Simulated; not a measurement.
A run. Input:

Input:
```yaml
crystal:
  lattice:
    - [4.0928356548, 0.0, 0.0]
    - [0.0, 4.0928356548, 0.0]
    - [0.0, 0.0, 8.7934804773]
  atoms:
    - { symbol: Zr, position: [0.5, 0.0, 0.2635323403] }
    - { symbol: Zr, position: [0.0, 0.5, 0.7364676597] }
    - { symbol: Sn, position: [0.0, 0.0, 0.0] }
    - { symbol: Sn, position: [0.5, 0.5, 0.0] }
    - { symbol: Te, position: [0.5, 0.0, 0.6197786949] }
    - { symbol: Te, position: [0.0, 0.5, 0.3802213051] }
kpoints:
  mp_grid: { grid: [10, 10, 5] }
  band_path:
    path:
      - [[0.0, 0.0, 0.0], [0.0, 0.5, 0.0], [0.5, 0.5, 0.0], [0.0, 0.0, 0.0], [0.0, 0.0, 0.5], [0.0, 0.5, 0.5], [0.5, 0.5, 0.5], [0.0, 0.0, 0.5]]  # Γ-X-M-Γ-Z-R-A-Z
      - [[0.0, 0.5, 0.0], [0.0, 0.5, 0.5]]  # X-R
      - [[0.5, 0.5, 0.0], [0.5, 0.5, 0.5]]  # M-A
    npoints: 12
hamiltonian:
  xc: r2scan
  pseudopotentials: { kind: paw }
scf:
  n_extra_bands: 12
  convergence: { dr2_threshold: 0.0000000001 }
  occupations: { method: gaussian, width: 0.05 }
checkpoint: { write: metal.run }
output:
  forces: true
  stress: true
  eigenvalues: true
  cutoff_correction: 700 eV
  dos:
    e_range: [-15.0, 12.0]
    de: 0.05
    nscf_kmesh: { grid: [15, 15, 7] }
    projected: { site_lists: { cell: [Sn, Te, Zr] } }
```

Output (shortened):

```
Pseudopotential: Zr, paw, valence charge 12
Pseudopotential: Sn, paw, valence charge 14
Pseudopotential: Te, paw, valence charge 16
Functional definition: r2SCAN
Crystal: 6 atoms, lattice volume = 147.302 Å³
Basis set: ecut = 500 eV, 3801 PW (Γ), exchange–correlation on 120×120×288 points (64 copies of the dense FFT grid, shifted against one another)
Bands: 54, of which v1, the nominal top of the filled ones, is band 42 counted from 1 (41 counted from 0)
Symmetry: 16 space group operations
Space group: P4/nmm (ITA 129), of the structure as read, at distance tolerance 5.3e-5 Å
k-points: 63 of 500
SCF iter   1: F=—  HF=-34461.563152 eV  |F-HF|=—  |Δ(HF+E_count)|=         —  Δρ=7.56e-3  dr2=1.39e-1  dr2_τ=2.01e-2  ethr=1.77e-3  ⟨swp⟩=6.7  Hψ=13584  notcnv=0  defer=12
preconditioner: auto → Resta (q_TF=auto, 2.484 Å⁻¹)
SCF iter   2: F=—  HF=-34461.675531 eV  |F-HF|=—  |Δ(HF+E_count)|=   1.12e-1  Δρ=3.81e-3  dr2=1.81e-2  dr2_τ=2.42e-3  ethr=1.65e-4  ⟨swp⟩=2.9  Hψ=5720  notcnv=0  defer=289
preconditioner: auto → Kerker (q_TF=auto, 2.484 Å⁻¹)
SCF iter   3: F=—  HF=-34461.680750 eV  |F-HF|=—  |Δ(HF+E_count)|=   5.22e-3  Δρ=1.42e-3  dr2=1.88e-3  dr2_τ=8.83e-5  ethr=2.16e-5  ⟨swp⟩=2.0  Hψ=6225  notcnv=0  defer=289
SCF iter   4: F=—  HF=-34461.681994 eV  |F-HF|=—  |Δ(HF+E_count)|=   1.24e-3  Δρ=3.27e-4  dr2=1.86e-4  dr2_τ=1.01e-5  ethr=2.24e-6  ⟨swp⟩=2.0  Hψ=4753  notcnv=0  defer=289
SCF iter   5: F=—  HF=-34461.682118 eV  |F-HF|=—  |Δ(HF+E_count)|=   1.24e-4  Δρ=1.10e-4  dr2=1.90e-5  dr2_τ=4.27e-7  ethr=2.22e-7  ⟨swp⟩=2.0  Hψ=4025  notcnv=0  defer=289
SCF iter   6: F=—  HF=-34461.682142 eV  |F-HF|=—  |Δ(HF+E_count)|=   2.37e-5  Δρ=2.97e-5  dr2=1.74e-6  dr2_τ=4.81e-8  ethr=2.26e-8  ⟨swp⟩=2.0  Hψ=3996  notcnv=0  defer=289
SCF iter   7: F=—  HF=-34461.682141 eV  |F-HF|=—  |Δ(HF+E_count)|=   5.64e-7  Δρ=9.73e-6  dr2=2.38e-7  dr2_τ=2.99e-9  ethr=2.07e-9  ⟨swp⟩=2.2  Hψ=5761  notcnv=0  defer=289
SCF iter   8: F=—  HF=-34461.682141 eV  |F-HF|=—  |Δ(HF+E_count)|=   4.46e-8  Δρ=2.72e-6  dr2=1.44e-8  dr2_τ=7.75e-10  ethr=2.83e-10  ⟨swp⟩=2.0  Hψ=4628  notcnv=0  defer=289
SCF iter  10: F=-34461.682141 eV  HF=-34461.682141 eV  |F-HF|=6.55e-11  |Δ(HF+E_count)|=   1.04e-9  Δρ=2.42e-7  dr2=9.90e-11  dr2_τ=3.06e-12  ethr=1.00e-12  ⟨swp⟩=11.7  Hψ=16748  notcnv=0
SCF 1 converged in 10 iterations: F = -34461.682141 eV  dr2 = 9.90e-11
NSCF: frozen V_eff on 111 k-points
NSCF: frozen V_eff on 144 k-points
SCF converged after 10 iterations
Free energy (F): -34461.682141 eV
Harris-Foulkes:  -34461.682141 eV  (|F-HF|=6.55e-11)
Internal energy: -34461.680251 eV  (E = F + TS)
E sigma→0 (E₀):  -34461.681196 eV
Entropy (-TS):   -0.001890 eV (-0.315 meV/atom)
Estimated correction to a cutoff of 700 eV: -0.007501 eV
Fermi energy:    13.430390 eV
--- Per-component energies (eV) ---
  E_band       = -782.092001
  E_kinetic    = 1401.660422
  E_local      = -4845.014752  (includes V_loc(G=0)·N_el)
  E_nonlocal   = -525.567097
  E_hartree    = 2836.929669
  E_xc         = -1292.670784
  E_vxc        = -855.990879  (∫ρ·V_xc dr)
  E_paw        = -23639.265439  (= ΣΔE_a)
  E_vpaw       = -1682.116746  (= ΣTr[D̂ρ^β])
  E_aug_tail   = -0.000055  (compensation charges beyond the density's cutoff)
  E_vtau       = 51.077857  (kinetic-family band-sum trace: ∫τ·v_τ [+ j·A + Jᵃ·Aᵃ] dr)
  E_ewald      = -8399.463082
  E_core_change = 1.710867  (= ΣΔE_core)
  E_smearing   = -0.001890  (= −TS)
  E_closure    =  0.000000  (closes the sum)
  Σ components = -34461.682141   (vs F -34461.682141, Δ=0.00e0)
  [band-id]    e_kinetic+e_local+e_nonlocal+2·e_hartree+e_vxc+e_vpaw+e_augmentation_tail+e_vtau = -782.091911   (vs E_band -782.092001, Δ=8.91e-5)
--- Forces (eV/Å), atoms counted from 1 ---
  atom   1  Zr     0.00000000     0.00000000     0.00019784
  atom   2  Zr     0.00000000     0.00000000    -0.00019784
  atom   3  Sn     0.00000000     0.00000000     0.00000000
  atom   4  Sn     0.00000000     0.00000000     0.00000000
  atom   5  Te     0.00000000     0.00000000    -0.00047798
  atom   6  Te     0.00000000     0.00000000     0.00047798
  max |Σ_I F_I| component: 0.00e0 eV/Å
--- Stress (GPa, compression-positive) ---
       -0.001297       0.000000       0.000000
        0.000000      -0.001297       0.000000
        0.000000       0.000000       0.001700
  P = ⅓ Tr σ = -0.0003 GPa (-0.003 kbar)
--- Band table (eV; the first three rows and the last of 63) ---
  k-point 0: bands = ["-38.2601", "-38.2598", "-24.8106", "-24.8002", "-24.7949", "-24.7892", "-24.7845", "-24.7845", "-24.7824", "-24.7752", "-24.7738", "-24.7738", "-15.5989", "-15.5989", "-15.5983", "-15.5983", "-15.5429", "-15.5268", "-9.3104", "-9.0816", …
  k-point 1: bands = ["-38.2601", "-38.2599", "-24.8106", "-24.8002", "-24.7949", "-24.7892", "-24.7845", "-24.7845", "-24.7824", "-24.7752", "-24.7738", "-24.7738", "-15.5995", "-15.5995", "-15.5977", "-15.5977", "-15.5418", "-15.5279", "-9.3104", "-9.0817", …
  k-point 2: bands = ["-38.2600", "-38.2599", "-24.8106", "-24.8002", "-24.7949", "-24.7892", "-24.7845", "-24.7845", "-24.7824", "-24.7752", "-24.7738", "-24.7738", "-15.6000", "-15.6000", "-15.5971", "-15.5971", "-15.5396", "-15.5301", "-9.3104", "-9.0817", …
  k-point 62: bands = ["-38.2560", "-38.2560", "-24.8069", "-24.8069", "-24.7867", "-24.7867", "-24.7866", "-24.7866", "-24.7766", "-24.7766", "-24.7735", "-24.7735", "-15.6428", "-15.6428", "-15.6412", "-15.6412", "-15.5234", "-15.5234", "-9.0782", …
```

Cost: roughly 5 core-minutes on shared cores.

The first step of the workflow began from a Materials Project structure, measured or hypothetical; the Crystallography Open Database copy checked does not list it. Its standing as an ambient phase is unchecked. The cell was relaxed with r²SCAN under the symmetry of its start; whether a distortion lowers the energy is not shown. The run is not spin-polarised. Scalar-relativistic: spin–orbit coupling is off unless named, which matters more the heavier the elements.

Potentials: the later of the program's two PAW sets.

The program is a plane-wave DFT code.
